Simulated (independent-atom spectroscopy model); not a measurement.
Calculated: angle-resolved photoelectron peak ratio of a uniform film on a substrate, with effective attenuation lengths from TPP-2M inelastic mean free paths (nominal band gaps) corrected for elastic scattering by the single-scattering albedo, Dirac-Hartree-Slater cross sections, magic-angle geometry in the dipole approximation. Angles are from the surface normal. Film Sn (7.01 g/cm³) on SiO₂ (2.2 g/cm³), photon energy 1486.7 eV, peaks Sn 3d5/2 (film) and O 1s (substrate).

Attenuation lengths: 1.80 nm for the film peak in the film, 1.73 nm for the substrate peak in the film and 2.59 nm in the substrate.

Q: The model is R = R∞·[1 − exp(−d/(L_f cos θ))]/exp(−d/(L_s cos θ)), with L_f and L_s the lengths of the film and substrate peaks in the film, and R∞ = 2.786 the ratio of the two bulk signals. How thick is the film?

| emission angle (°) | film/substrate ratio |
| --- | --- |
| 0 | 2.12 |
| 10 | 2.17 |
| 20 | 2.31 |
| 30 | 2.58 |
| 40 | 3.06 |
| 45 | 3.44 |
| 50 | 3.97 |
| 55 | 4.75 |

A: d = 1.0 nm. At normal emission 1 − exp(−d/L_f) = 0.427 and exp(−d/L_s) = 0.560, which gives R ≈ 2.12.
